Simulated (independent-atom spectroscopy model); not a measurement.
Simulated: specular X-ray reflectivity by Parratt recursion with Névot-Croce roughness and Henke factors; no beam divergence or background; θ is the grazing angle of incidence, not 2θ. Photon energy 8047.8 eV (λ = 1.5406 Å).

Problem. A film of In₂O₃ lies on SiC (density 3.21 g/cm³, roughness 0.32 nm). What thickness, density and surface roughness give this curve?

(θ (°), log₁₀ R): (0.100, -0.02), (0.150, -0.04), (0.200, -0.05), (0.250, -0.08), (0.300, -0.18), (0.350, -0.40), (0.400, -0.92), (0.450, -1.78), (0.500, -1.76), (0.550, -1.67), (0.600, -1.85), (0.650, -2.29), (0.700, -2.88), (0.750, -2.75), (0.800, -2.54), (0.850, -2.57), (0.900, -2.83), (0.950, -3.32), (1.000, -3.70), (1.050, -3.37), (1.100, -3.19), (1.150, -3.24), (1.200, -3.51), (1.250, -4.05), (1.300, -4.36), (1.350, -3.93), (1.400, -3.75), (1.450, -3.79), (1.500, -4.07), (1.550, -4.64), (1.600, -5.00), (1.650, -4.47), (1.700, -4.25), (1.750, -4.29), (1.800, -4.55), (1.850, -5.16), (1.900, -5.70), (1.950, -4.99), (2.000, -4.74), (2.050, -4.75), (2.100, -4.99), (2.150, -5.61), (2.200, -6.57), (2.250, -5.53), (2.300, -5.21), (2.350, -5.19), (2.400, -5.41), (2.450, -5.99), (2.500, -8.13), (2.550, -6.06), (2.600, -5.68), (2.650, -5.63), (2.700, -5.81), (2.750, -6.33), (2.800, -7.97), (2.850, -6.58), (2.900, -6.14), (2.950, -6.06), (3.000, -6.21), (3.050, -6.64)

Solution. The curve was made with thickness 14.3 nm, density 6.13 g/cm³ and roughness 0.49 nm. In a fit the fringe spacing fixes the thickness, the fringe contrast, and the critical angle where the film's is the higher one, the density, and the decay at high angle the roughness. Three successive clear minima on this grid, from 2.2° to 2.8°, give λ/(2Δsin θ) ≈ 15 nm without a refraction correction.
